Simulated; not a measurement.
**YbFe₃ in the AuCu3-type structure**

Method: PBE, scalar-relativistic; collinear spin; PAW, 420 eV, Γ-centred 8×8×8 mesh, 0.05 eV Gaussian smearing. The datasets are the program's generated set soft_2.

```
Yb Fe
1.0
     3.91520    0.00000    0.00000
     0.00000    3.91520    0.00000
     0.00000    0.00000    3.91520
Yb Fe
1 3
Direct
  0.00000 0.00000 0.00000
  0.00000 0.50000 0.50000
  0.50000 0.50000 0.00000
  0.50000 0.00000 0.50000
```

This is a trial structure made by placing the elements on a prototype's sites, so it needn't be the stable form.

Magnetic state: ferromagnetic, site spin moments Yb 0.35; Fe 2.47 μB.

The run above is the reference. The same cell was run again with other input settings; several of them aren't fit for production, so the rows show the settings' effect and aren't properties of the material.

| keys changed | outcome | ΔE (meV/atom) | P (GPa) | gap on the mesh (eV) | cell moment (μB) | largest force component (eV/Å) | SCF iterations | rough core-seconds | new warnings |
| --- | --- | --- | --- | --- | --- | --- | --- | --- | --- |
| none (reference) | converged | 0.0 | 0.0 | metal | 7.47 | 0.000 | – | – | – |
| basis.ecutwfc: 420 → "350 eV" | converged | 23.5 | 0.1 | metal | 7.47 | 0.000 | 27 | 40 | cutoff below recommended |
| scf.n_extra_bands: 1; hamiltonian.pseudopotentials: {"kind": "nc", "accuracy": "standard"} | refused | – | – | – | – | – | 0 | 0.1 | – |
| hamiltonian.dispersion: "d3bjatm" | converged | – | -3.4 | metal | 7.47 | 0.000 | 27 | 50 | – |
| scf.n_extra_bands: 2 | refused | – | – | – | – | – | 0 | 0.1 | – |
| hamiltonian.pseudopotentials: {"kind": "paw", "source": "jth"} | converged | – | 1.7 | metal | 7.50 | 0.000 | 30 | 40 | cutoff below recommended; radial quadrature taken |
| hamiltonian.pseudopotentials: {"kind": "nc"}; scf.occupations.width: 0.05 → null; scf.occupations.method: "gaussian" → "tetrahedron_uncorrected" | refused | – | – | – | – | – | 0 | 0.1 | – |
| scf.eigensolver.kind: "davidson"; scf.algorithm: "direct_min" | converged | 0.0 | 0.0 | metal | 7.47 | 0.000 | 22 | 130 | – |
| scf.initial_density.chi_scale: 0.1; scf.mixing.algorithm: "msr1"; scf.mixing.beta: 0.5; scf.mixing.ndim: 2 | converged | 0.0 | 0.0 | metal | 7.47 | 0.000 | 41 | 70 | – |

ΔE is the energy with the smearing extrapolated to zero. It is left out where the change alters the Hamiltonian or the spin treatment. The varied runs start from atomic densities (corrected by the program's trained start where that serves), with the default search for lower states unless a row changes it, while the reference went on from a saved state, so a magnet may end in another state whatever the setting.

- Message for «scf.n_extra_bands: 2»: inconsistent input (scf.n_extra_bands): n_bands = 38 cannot host the net starting moment |Σ_I m_I| = 7.5000 μB: with N_el = 72 the majority spin channel must hold (N_el + |M|)/2 = 39.7500 electrons at no more than one per band — at least 40 bands (38 bands cap the reachable moment at 2·n_bands − N_el = 4.0000 μB); …

Question: What happens with these changes: basis.ecutwfc: 420 → "500 eV"; scf.occupations.method: "gaussian" → "fermi_dirac"; scf.occupations.width: 0.05 → 0.3?

Answer: outcome converged, ΔE (meV/atom) 7.2, P (GPa) 1.3, gap on the mesh (eV) metal, cell moment (μB) 6.99, largest force component (eV/Å) 0.000, SCF iterations 14, rough core-seconds 30.

Other pseudopotential files need their own cutoff; where it is too low, pressure and moments show the cutoff and not the files.

The pair part of a dispersion correction pulls inward (a three-body part mostly pushes out), and in metals and ionic crystals with large ions it often overbinds.

Of the reference: Without a U the 4f levels of Yb lie too near the Fermi level, so their share of the states there, and what hangs on it, is overstated. These numbers lack spin–orbit coupling. Site moments are of spin, integrated over atomic spheres. The moments were started parallel, and the real magnetic order may be another.

Hardware used for the timed runs behind this: 2 threads of Arm Neoverse V2. The machines were shared with other jobs. The program was a development build.
